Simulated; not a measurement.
**AcSi in the rocksalt structure**

The computed numbers are results of PBEsol, scalar-relativistic (no spin polarisation) in a plane-wave PAW code at 600 eV, 8×8×8 k-mesh, Gaussian smearing of 0.05 eV; PAW files: the program's generated set soft_2.

```
Ac Si
1.0
     0.00000    3.18812    3.18812
     3.18812    0.00000    3.18812
     3.18812    3.18812    0.00000
Ac Si
1 1
Direct
  0.50000 0.50000 0.50000
  0.00000 0.00000 0.00000
```

The start was a prototype's sites filled with these elements, not a measured cell.

The run above is the reference. The same cell was run again with other input settings; several of them aren't fit for production, so the rows show the settings' effect and aren't properties of the material.

| keys changed | outcome | ΔE (meV/atom) | P (GPa) | gap on the mesh (eV) | cell moment (μB) | largest force component (eV/Å) | SCF iterations | rough core-seconds | new warnings |
| --- | --- | --- | --- | --- | --- | --- | --- | --- | --- |
| none (reference) | converged | 0.0 | 0.0 | metal | – | 0.000 | – | – | – |
| scf.mixing.preconditioner: "kerker_dos"; hamiltonian.hubbard: {"sites": [{"species": "Ac", "l": "f", "u_eff": 5.0}], "double_counting": "amf"} | converged | – | 0.0 | metal | – | 0.000 | 8 | 6 | filled band counts differ across k points |
| scf.occupations.method: "gaussian" → "cold"; scf.occupations.width: 0.05 → 0.025; hamiltonian.dispersion: "d3bjatm" | converged | – | -4.2 | metal | – | 0.000 | 6 | 3 | – |
| basis.ecutwfc: 600 → "350 eV"; scf.occupations.method: "gaussian" → "cold"; scf.occupations.width: 0.05 → 0.1; hamiltonian.hubbard: {"sites": [{"species": "Ac", "l": "f", "u_eff": 1.0}], "double_counting": "fll"} | converged | – | 0.2 | metal | – | 0.000 | 8 | 3 | cutoff below recommended; filled band counts differ across k points |
| scf.n_extra_bands: 2; kpoints.mp_grid.grid: [8, 8, 8] → [6, 6, 6]; crystal.symmetry: {"detect": false} | converged | -18.9 | 0.1 | metal | – | 0.000 | 6 | 24 | – |
| scf.algorithm: "direct_min"; hamiltonian.hubbard: {"sites": [{"species": "Ac", "l": "f", "u_eff": 6.0}], "double_counting": "fll"} | converged | – | 1.7 | metal | – | 0.000 | 5 | 10 | filled band counts differ across k points |
| basis.ecutwfc: 600 → "600 eV"; scf.lower_state_search: "off"; basis.xc_grid: 4 | converged | 0.0 | 0.0 | metal | – | 0.000 | 7 | 5 | – |
| scf.algorithm: "density_mixing" | converged | 0.0 | 0.0 | metal | – | 0.000 | 7 | 3 | – |

ΔE is the energy with the smearing extrapolated to zero. It is left out where the change alters the Hamiltonian or the spin treatment. The varied runs start from atomic densities (corrected by the program's trained start where that serves), with the default search for lower states unless a row changes it.

Q: What happens with these changes: kpoints.mp_grid.grid: [8, 8, 8] → [5, 5, 5]?

A: outcome converged, ΔE (meV/atom) -4.3, P (GPa) 0.5, gap on the mesh (eV) metal, largest force component (eV/Å) 0.000, SCF iterations 6, rough core-seconds 1.7.

Changing scf.algorithm only steers the path to self-consistency, so the energy stays within 0.5 meV/atom.

The pair part of a dispersion correction pulls inward (a three-body part mostly pushes out), and in metals and ionic crystals with large ions it often overbinds.

Of the reference: No spin–orbit coupling, a notable omission for heavy elements. The cell is a metal with an odd number of electrons, and spin polarisation wasn't tried.

Hardware for the timed runs behind this: 4 threads of Arm Neoverse V2. The hosts were shared, and the program was a development build.
